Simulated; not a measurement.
Values for one crystal, relaxed and computed with an electronic-structure code at the LDA level (PAW); other levels are named.

Volume per atom: 10.38 Å³
Band gap: 4.33 eV (indirect)
Bulk modulus (Birch–Murnaghan fit): 187 GPa
Static dielectric constant ε0 (ions relaxed, cell fixed): 8.41 (xx), 7.78 (yy), 9.57 (zz)
Elastic constants (relaxed ions, GPa): C11 = 326, C22 = 319, C33 = 333, C12 = 156, C13 = 80.8, C23 = 122, C44 = 126, C55 = 88.3, C66 = 133
Dynamical stability on the path: stable (no imaginary branch)
Conduction-band minimum: at Γ

Pick the material that matches.
A. MgSiN2, Pna2_1 (N on 4a, N on 4a, Si on 4a, Mg on 4a)
B. KNbO3, P4mm (Nb on 1b, K on 1a, O on 1b, O on 2c)
C. MgGeN2, Pna2_1 (Mg on 4a, Ge on 4a, N on 4a, N on 4a)
D. ZnGeN2, Pna2_1 (N on 4a, Zn on 4a, Ge on 4a, N on 4a)

A, MgSiN2, Pna2_1 (N on 4a, N on 4a, Si on 4a, Mg on 4a)

The LDA relaxation kept the symmetry of its start.

Potentials: the later of the program's two PAW sets.
